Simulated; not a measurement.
OsN3:
```yaml
crystal:
  lattice:
    - [3.78858, 0.00000, 0.00000]
    - [0.00000, 3.78858, 0.00000]
    - [0.00000, 0.00000, 3.78858]
  atoms:
    - { symbol: Os, position: [0.00000, 0.00000, 0.00000] }
    - { symbol: N, position: [0.00000, 0.50000, 0.00000] }
    - { symbol: N, position: [0.50000, 0.00000, 0.00000] }
    - { symbol: N, position: [0.00000, 0.00000, 0.50000] }
```

Relaxed with PBEsol. Special points in fractions of this cell's reciprocal vectors: Γ (0.000, 0.000, 0.000); X (0.000, 0.500, 0.000); M (0.500, 0.500, 0.000); R (0.500, 0.500, 0.500).

Task: List the band energies nearest the Fermi level at these points for DFT-PBEsol with PAW potentials.

Result: In eV from the Fermi level; about four levels below and three above (degenerate sets whole), none deeper than 8.9 eV; … stands for higher levels left out; points with the same levels are listed once.

```csv
k,below,above
Γ ↑,-0.70 -0.70 -0.70 -0.24 -0.24 -0.24,…
X ↑,-2.32 -1.20 -0.36 -0.36,2.62 2.62 3.01
M ↑,-5.00 -5.00 -2.21 -1.69 -1.69,0.94 2.64 2.64
R ↑,-7.75 -6.78 -6.78 -6.78,0.96 0.96 0.96
Γ ↓,-0.80 -0.80 -0.80 -0.32 -0.32 -0.32,…
X ↓,-2.41 -1.29 -0.45 -0.45,2.55 2.55 2.99
M ↓,-5.03 -5.03 -2.25 -1.78 -1.78,0.82 2.57 2.57
R ↓,-7.77 -6.82 -6.82 -6.82,0.84 0.84 0.84
```

Space group Pm-3m (ReO3 type). The start of the workflow was typed in or built on a structure type; neither database checked (COD, Materials Project) lists it. Whether it is the stable phase at ambient conditions was not checked. The cell was relaxed with PBEsol under the symmetry of its start; its stability against distortions is not shown here. The run is spin-polarised and ended with a small net moment of about 0.15 μB per cell, mostly on N, which splits the ↑ and ↓ levels; this state was not shown to be the lowest. The cell holds one formula unit, so antiferromagnetic order between cells was not within reach. Its formation energy is positive at this level, so the cell may be metastable or incomplete. Scalar-relativistic: spin–orbit coupling is off unless named, which matters more the heavier the elements.

Potentials: the earlier of the program's two PAW sets. The files were generated under PBE; for other functionals the program regenerates the frozen cores, and for LDA and PBEsol the local potential too.
